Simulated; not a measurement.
Input file for the unnamed code:

Unnamed-code input:
```yaml
crystal:
  lattice:
    - [0.0, 2.715, 2.715]
    - [2.715, 0.0, 2.715]
    - [2.715, 2.715, 0.0]
  atoms:
    - { symbol: Si, position: [0.5, 0.5, 0.5] }
    - { symbol: Si, position: [0.75, 0.75, 0.75] }
kpoints:
  mp_grid: { grid: [8, 8, 8] }
basis: { xc_grid: 2 }
hamiltonian:
  xc: lda
  pseudopotentials: { kind: paw }
scf:
  occupations: { method: gaussian, width: 0.05 }
relax:
  f_tol: 0.02
  max_steps: 150
  cell: {}
output: { eigenvalues: true }
```

Output (shortened):

```
Relaxation: its limit of steps is 150 (relax.max_steps)
Pseudopotentials: kind: paw
Pseudopotential: Si, paw, valence charge 4
Functional definition: SPW92
Crystal: 2 atoms, lattice volume = 40.026 Å³
Basis set: ecut = 420 eV, 749 PW (Γ), exchange–correlation on 54×54×54 points (8 copies of the dense FFT grid, shifted against one another)
Bands: 8, of which v1, the nominal top of the filled ones, is band 4 counted from 1 (3 counted from 0)
Symmetry: 48 space group operations
Space group: Fd-3m (ITA 227), of the structure as read, at distance tolerance 3.4e-5 Å
k-points: 29 of 512
PAW frozen core: Si, regenerated for the run's functional, and the local potential with it
Initial wavefunctions: pseudopotential atomic-orbital guess
Eigensolver: davidson
Functional: x = slater, c = lda
SCF iter   1: F=—  HF=-1217.290300 eV  |F-HF|=—  |Δ(HF+E_count)|=         —  Δρ=4.23e-3  dr2=4.23e-3  ethr=1.77e-3  ⟨swp⟩=5.9  Hψ=2048  notcnv=0
all-band conjugate gradients solve this SCF's bands
preconditioner: auto → none
SCF iter   2: F=—  HF=-1217.289738 eV  |F-HF|=—  |Δ(HF+E_count)|=   5.62e-4  Δρ=1.96e-3  dr2=8.95e-4  ethr=5.29e-5  ⟨swp⟩=1.7  Hψ=504  notcnv=0
SCF iter   3: F=—  HF=-1217.289571 eV  |F-HF|=—  |Δ(HF+E_count)|=   1.67e-4  Δρ=8.29e-5  dr2=2.58e-6  ethr=1.12e-5  ⟨swp⟩=1.3  Hψ=256  notcnv=0
SCF iter   4: F=—  HF=-1217.289574 eV  |F-HF|=—  |Δ(HF+E_count)|=   2.71e-6  Δρ=2.88e-5  dr2=3.51e-7  ethr=3.23e-8  ⟨swp⟩=2.2  Hψ=348  notcnv=0
iter 5 did not close the SCF: its close was put off for the readings that it lacked (scf_convergence_deferred on its scf_iter line)
SCF iter   5: F=-1217.289574 eV  HF=-1217.289574 eV  |F-HF|=9.57e-9  |Δ(HF+E_count)|=   1.23e-7  Δρ=8.66e-6  dr2=2.24e-8  ethr=4.38e-9  ⟨swp⟩=2.0  Hψ=348  notcnv=0
SCF iter   6: F=-1217.289574 eV  HF=-1217.289574 eV  |F-HF|=1.14e-12  |Δ(HF+E_count)|=   6.54e-9  Δρ=1.98e-7  dr2=7.93e-12  ethr=2.80e-10  ⟨swp⟩=2.1  Hψ=846  notcnv=0
SCF 1 converged in 6 iterations: F = -1217.289574 eV  dr2 = 7.93e-12
relax step   1: F+E_penalty+E_count = -1217.28957403 eV  Δ(F+E_penalty+E_count) = +0.000e0 eV  max|allowed force component| = 4.626e-17 eV/Å  Δτ_max = 0.0000 Å  P = -1.442 GPa  Ω = 40.026 Å³  (6 SCF iters, dr2 threshold 1.00e-7 eV, accepted)
density extrapolation: transplant  |δρ|_rms = 3.978e-2 e/Å³  SAD shift = 2.553e-3 e/Å³
Crystal: 2 atoms, lattice volume = 39.562 Å³
Initial density: handed on by an earlier stage of this run
Initial wavefunctions: those handed on with the density
iter 1 solved again at ethr=3.83e-6 eV; its pass at ethr=3.10e-3 eV (dr2=3.07e-4 eV) is discarded
SCF iter   1: F=—  HF=-1217.292455 eV  |F-HF|=—  |Δ(HF+E_count)|=         —  Δρ=7.44e-4  dr2=3.18e-4  ethr=3.83e-6  ⟨swp⟩=2.0  Hψ=2075  notcnv=0
preconditioner: auto → none
SCF iter   2: F=—  HF=-1217.292336 eV  |F-HF|=—  |Δ(HF+E_count)|=   1.19e-4  Δρ=2.63e-4  dr2=3.40e-5  ethr=3.83e-6  ⟨swp⟩=2.0  Hψ=332  notcnv=0
SCF iter   3: F=—  HF=-1217.292321 eV  |F-HF|=—  |Δ(HF+E_count)|=   1.50e-5  Δρ=3.31e-5  dr2=3.11e-7  ethr=4.25e-7  ⟨swp⟩=2.0  Hψ=348  notcnv=0
SCF iter   4: F=-1217.292321 eV  HF=-1217.292321 eV  |F-HF|=1.84e-10  |Δ(HF+E_count)|=   5.60e-8  Δρ=1.26e-6  dr2=4.79e-10  ethr=2.50e-9  ⟨swp⟩=5.3  Hψ=1253  notcnv=0
SCF 2 converged in 4 iterations: F = -1217.292321 eV  dr2 = 4.79e-10
relax step   2: F+E_penalty+E_count = -1217.29232070 eV  Δ(F+E_penalty+E_count) = -2.747e-3 eV  max|allowed force component| = 2.486e-17 eV/Å  Δτ_max = 0.0000 Å  P = -0.357 GPa  Ω = 39.562 Å³  energy of the carried Pulay correction = +1.271e-4 eV  (4 SCF iters, dr2 threshold 2.00e-7 eV, accepted)
density extrapolation: transplant  |δρ|_rms = 4.032e-2 e/Å³  SAD shift = 8.381e-4 e/Å³
Crystal: 2 atoms, lattice volume = 39.412 Å³
iter 1 solved again at ethr=4.16e-7 eV; its pass at ethr=3.10e-3 eV (dr2=3.33e-5 eV) is discarded
SCF iter   1: F=—  HF=-1217.292540 eV  |F-HF|=—  |Δ(HF+E_count)|=         —  Δρ=2.45e-4  dr2=3.44e-5  ethr=4.16e-7  ⟨swp⟩=1.9  Hψ=2071  notcnv=0
preconditioner: auto → none
SCF iter   2: F=—  HF=-1217.292527 eV  |F-HF|=—  |Δ(HF+E_count)|=   1.29e-5  Δρ=8.64e-5  dr2=3.67e-6  ethr=4.16e-7  ⟨swp⟩=2.0  Hψ=332  notcnv=0
SCF iter   3: F=-1217.292525 eV  HF=-1217.292525 eV  |F-HF|=7.70e-9  |Δ(HF+E_count)|=   1.39e-6  Δρ=1.09e-5  dr2=3.36e-8  ethr=2.50e-9  ⟨swp⟩=3.4  Hψ=1136  notcnv=0
SCF 3 converged in 3 iterations: F = -1217.292525 eV  dr2 = 3.36e-8
relax step   3: F+E_penalty+E_count = -1217.29252548 eV  Δ(F+E_penalty+E_count) = -2.048e-4 eV  max|allowed force component| = 1.156e-16 eV/Å  Δτ_max = 0.0000 Å  P = +0.009 GPa  Ω = 39.412 Å³  energy of the carried Pulay correction = +1.686e-4 eV  (3 SCF iters, dr2 threshold 2.00e-7 eV, accepted)
Crystal: 2 atoms, lattice volume = 39.412 Å³
Initial wavefunctions: pseudopotential atomic-orbital guess (no wavefunctions were taken with the density)
iter 1 solved again at ethr=1.03e-7 eV; its pass at ethr=3.10e-3 eV (dr2=8.23e-6 eV) is discarded
SCF iter   1: F=—  HF=-1217.292354 eV  |F-HF|=—  |Δ(HF+E_count)|=         —  Δρ=1.86e-5  dr2=4.27e-8  ethr=1.03e-7  ⟨swp⟩=3.0  Hψ=2773  notcnv=0
preconditioner: auto → none
SCF iter   2: F=—  HF=-1217.292354 eV  |F-HF|=—  |Δ(HF+E_count)|=   1.02e-7  Δρ=9.21e-6  dr2=1.01e-8  ethr=5.34e-10  ⟨swp⟩=1.4  Hψ=250  notcnv=0
SCF iter   3: F=-1217.292354 eV  HF=-1217.292354 eV  |F-HF|=3.87e-12  |Δ(HF+E_count)|=   6.85e-9  Δρ=2.63e-7  dr2=1.10e-11  ethr=1.00e-12  ⟨swp⟩=5.9  Hψ=1245  notcnv=0
SCF 4 converged in 3 iterations: F = -1217.292354 eV  dr2 = 1.10e-11
relax step   4: F+E_penalty+E_count = -1217.29235417 eV  Δ(F+E_penalty+E_count) = +1.713e-4 eV  max|allowed force component| = 7.401e-17 eV/Å  Δτ_max = 0.0000 Å  P = +0.003 GPa  Ω = 39.412 Å³  stress off target by 3.39e-3 GPa  SCF on the basis re-selected at this cell (its energy is not comparable with the rows above)  (3 SCF iters)
basis re-selected at this cell: Δ(F+E_penalty+E_count) = +1.713e-4 eV, ΔP = -0.006 GPa vs the last step
the relaxation is at rest under the 48 symmetry operations that the run kept from its start: a minimum is not shown …
SCF converged after 3 iterations
Stability not checked (too_few_readings)
Free energy (F): -1217.292354 eV
Harris-Foulkes:  -1217.292354 eV  (|F-HF|=3.87e-12)
Internal energy: -1217.292354 eV  (E = F + TS)
E sigma→0 (E₀):  -1217.292354 eV
Fermi energy:    6.463390 eV
--- Per-component energies (eV) ---
  E_band       = 8.804333
  E_kinetic    = 81.486179
  E_local      = -55.936970  (includes V_loc(G=0)·N_el)
  E_nonlocal   = 54.260731
  E_hartree    = 14.699959
  E_xc         = -109.859153
  E_vxc        = -94.574532  (∫ρ·V_xc dr)
  E_paw        = -972.369883  (= ΣΔE_a)
  E_vpaw       = -5.831015  (= ΣTr[D̂ρ^β])
  E_aug_tail   = 0.000011  (compensation charges beyond the density's cutoff)
  E_ewald      = -229.741889
  E_core_change = 0.168661  (= ΣΔE_core)
  E_smearing   =  0.000000  (= −TS)
  E_closure    = 0.000000  (closes the sum)
  Σ components = -1217.292354   (vs F -1217.292354, Δ=0.00e0)
  [band-id]    e_kinetic+e_local+e_nonlocal+2·e_hartree+e_vxc+e_vpaw+e_augmentation_tail = 8.804321   (vs E_band 8.804333, Δ=-1.18e-5)
--- Forces (eV/Å), atoms counted from 1 ---
  atom   1  Si     0.00000000     0.00000000     0.00000000
  atom   2  Si     0.00000000     0.00000000     0.00000000
  max |Σ_I F_I| component: 2.08e-17 eV/Å
--- Stress (GPa, compression-positive) ---
        0.003394       0.000000       0.000000
        0.000000       0.003394       0.000000
        0.000000       0.000000       0.003394
  P = ⅓ Tr σ = 0.0034 GPa (0.034 kbar)
  The stress holds the Pulay correction. Without it, at fixed plane waves, as pw.x and ABINIT print it: P = -0.0429 GPa
  The stress includes an estimate of the error left by incomplete SCF convergence (largest component 0.0000 GPa).
--- Band table (eV; the first three rows and the last of 29) ---
  k-point 0: bands = ["-5.8546", "6.2196", "6.2196", "6.2196", "8.7517", "8.7517", "8.7517", "9.5816"]
  k-point 1: bands = ["-5.6476", "4.5993", "5.9255", "5.9255", "8.6815", "9.1820", "9.1820", "10.9232"]
  k-point 2: bands = ["-5.0432", "2.2437", "5.4503", "5.4503", "8.1938", "9.6970", "9.6970", "13.1007"]
  k-point 28: bands = ["-1.4800", "-1.4800", "2.2751", "2.2751", "10.4022", "10.4022", "11.1965", "11.1965"]
  band table: 8 of 8 bands, residual norms ≤ 1.0e-3 eV
--- Relaxed structure (3 steps of the walk, 3 accepted, 1 SCFs on fresh bases) ---
  F+E_penalty+E_count = -1217.29235417 eV   max|allowed force component| = 7.401e-17 eV/Å   (the final SCF, on the basis selected at the relaxed cell)
to start a new deck from the relaxed geometry:
  cell:  # Å, volume = 39.4119 Å³
    - [0.0, 2.701047948040601, 2.701047948040601]
    - [2.701047948040601, 0.0, 2.701047948040601]
    - [2.701047948040601, 2.701047948040601, 0.0]
  atoms:
    - { symbol: Si, position: [0.5, 0.5, 0.5] }
    - { symbol: Si, position: [0.7500000000000001, 0.7500000000000001, 0.7500000000000001] }
```

Cost: around 5 core-seconds (rough) on shared cores.

Symmetry was held in the LDA relaxation.

Potentials: the later of the program's two PAW sets.

The unnamed code is a plane-wave DFT program.
